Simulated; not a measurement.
Ca4Sb2O:
```yaml
crystal:
  lattice:
    - [-2.31991, 2.31991, 8.06177]
    - [2.31991, -2.31991, 8.06177]
    - [2.31991, 2.31991, -8.06177]
  atoms:
    - { symbol: Ca, position: [0.66485, 0.66485, 0.00000] }
    - { symbol: Ca, position: [0.33515, 0.33515, 0.00000] }
    - { symbol: Ca, position: [0.00000, 0.50000, 0.50000] }
    - { symbol: Ca, position: [0.50000, 0.00000, 0.50000] }
    - { symbol: Sb, position: [0.86052, 0.86052, 0.00000] }
    - { symbol: Sb, position: [0.13948, 0.13948, 0.00000] }
    - { symbol: O, position: [0.50000, 0.50000, 0.00000] }
```

Cartesian axes are those of the cell as given.

Question: Give the high-frequency dielectric tensor and the Born effective charge tensors of the independent atoms from DFPT, PBEsol in a plane-wave PAW code.

Answer: 
ε∞:
```
9.63  0.00  0.00
0.00  9.63  0.00
0.00  0.00  8.51
```
Z* of atom 1 (Ca), rows: field, columns: displacement, in e:
```
2.50  0.00  0.00
0.00  2.50  0.00
0.00  0.00  2.19
```
Z* of atom 3 (Ca), rows: field, columns: displacement, in e:
```
2.69  0.00  0.00
0.00  1.93  0.00
0.00  0.00  2.15
```
Z* of atom 5 (Sb), rows: field, columns: displacement, in e:
```
-3.09   0.00   0.00
 0.00  -3.09   0.00
 0.00   0.00  -2.94
```
Z* of atom 7 (O), rows: field, columns: displacement, in e:
```
-3.45   0.00   0.00
 0.00  -3.45   0.00
 0.00   0.00  -2.81
```

Static charges for comparison (Bader): Ca1 +1.36, Ca3 +1.32, Sb5 -1.93, O7 -1.49 e. Born charges measure polarisation by displacement and can exceed these by far.

Space group I4/mmm. The workflow started from a Materials Project entry (that database holds measured and hypothetical structures alike); the Crystallography Open Database files this formula in space group No. 139, but the cells were not matched. Its standing as an ambient phase is unchecked. The cell was relaxed with PBEsol under the symmetry of its start; whether a distortion lowers the energy is not shown. Spin–orbit coupling is left out wherever it is not named.

Potentials: the later of the program's two PAW sets.
